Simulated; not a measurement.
The relaxed structure here is a generated cell of HfN: the first start was made by a random draw of sites in a space group, and the end was not matched to a known phase here, so it may be hypothetical. Known forms of HfN include space group No. 225.

One stationary structure of HfN. Calculation: r2SCAN (plane waves to 500 eV, PAW, scalar-relativistic).

```cif
data_Hf2N2
_chemical_formula_sum 'Hf2 N2'
_space_group_name_H-M_alt 'P 1'
_space_group_IT_number 1
_cell_length_a 3.10703
_cell_length_b 3.10703
_cell_length_c 5.98688
_cell_angle_alpha 90.000
_cell_angle_beta 90.000
_cell_angle_gamma 90.000
loop_
_space_group_symop_operation_xyz
  'x, y, z'
loop_
_atom_site_label
_atom_site_type_symbol
_atom_site_fract_x
_atom_site_fract_y
_atom_site_fract_z
_atom_site_occupancy
Hf1 Hf 0.00000 0.00000 0.75000 1
Hf2 Hf 0.00000 0.00000 0.25000 1
N1 N 0.00000 0.50000 0.00000 1
N2 N 0.50000 0.00000 0.50000 1
```

### Question
Determine the symmetry and give the standard cell with its independent sites.

### Answer
Space group P4₂/mmc (No. 131); a = 3.107 Å, b = 3.107 Å, c = 5.987 Å, α = 90.00°, β = 90.00°, γ = 90.00°

| atom | site | symmetry | x | y | z |
|---|---|---|---|---|---|
| Hf | 2e | -4m2 | 0.0000 | 0.0000 | 0.2500 |
| N | 2c | mmm. | 0.0000 | 0.5000 | 0.0000 |

### Question
Give the shortest distances between elements (the closest pairs, up to four, under 3.6 Å).

### Answer
Hf–N 2.16 Å; Hf–Hf 2.99 Å; N–N 3.11 Å.

Volume per atom: 14.45 Å³
Band gap: no gap (metallic)
Density of states at the Fermi level: about 0.50 states/eV/atom (0.05 eV Fermi–Dirac broadening, 15×15×8 k-mesh)

No spin polarisation in the result.

The run could not lose the symmetry of its start: the end is stationary, and may be a saddle point rather than a minimum.

All atoms sit on sites fixed by symmetry, so only the cell could relax.
